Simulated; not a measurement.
ZrB2 in space group P6/mmm (No. 191; Zr on 1a, B on 2d) at seven volumes, DFT-LDA with PAW potentials, shape and atoms relaxed at each. One row is withheld.

```
V (Å³/atom)  P (GPa)
-----------  -------
8.996          29.57
9.293              ?
9.589           8.44
9.886           0.01
10.182         -7.26
10.479        -13.53
10.775        -18.94
```

### Question
Fit the shown pressures and predict the withheld one.

### Answer
P = (3/2)B₀(x^(7/2) − x^(5/2))[1 + (3/4)(B′ − 4)(x − 1)] with x = (V₀/V)^(2/3). Least squares on the six rows gives V₀ = 9.886 Å³/atom, B₀ = 260 GPa, B′ = 3.92. At V = 9.293, x = 1.0421 and P = 18.16 GPa. The run itself gave 18.22 GPa.

Symmetry was held in the LDA relaxation; of distortions, only those at the zone centre were tested. The run is not spin-polarised.

Potentials: the earlier of the program's two PAW sets. The files were generated under PBE; for other functionals the program regenerates the frozen cores, and for LDA and PBEsol the local potential too.
